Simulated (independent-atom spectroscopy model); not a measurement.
**Angle-resolved photoemission from 0.32 nm TiN on InP**

Simulated: angle-resolved photoelectron peak ratio of a uniform film on a substrate, with effective attenuation lengths from TPP-2M inelastic mean free paths (nominal band gaps) corrected for elastic scattering by the single-scattering albedo, Dirac-Hartree-Slater cross sections, magic-angle geometry in the dipole approximation. Angles are from the surface normal. Film TiN (5.11 g/cm³) on InP (4.81 g/cm³), photon energy 1253.6 eV, peaks Ti 2p3/2 (film) and In 3d5/2 (substrate).

Attenuation lengths: 1.33 nm for the film peak in the film, 1.35 nm for the substrate peak in the film and 1.61 nm in the substrate.

The ratio is R = R∞·[1 − exp(−d/(L_f cos θ))]/exp(−d/(L_s cos θ)), with L_f and L_s the first two lengths and R∞ = 0.8133 the ratio of the bulk signals, which holds the third.

| emission angle (°) | film/substrate ratio |
| --- | --- |
| 0 | 0.220 |
| 10 | 0.224 |
| 20 | 0.236 |
| 30 | 0.259 |
| 40 | 0.298 |
| 45 | 0.328 |
| 50 | 0.367 |
| 55 | 0.421 |
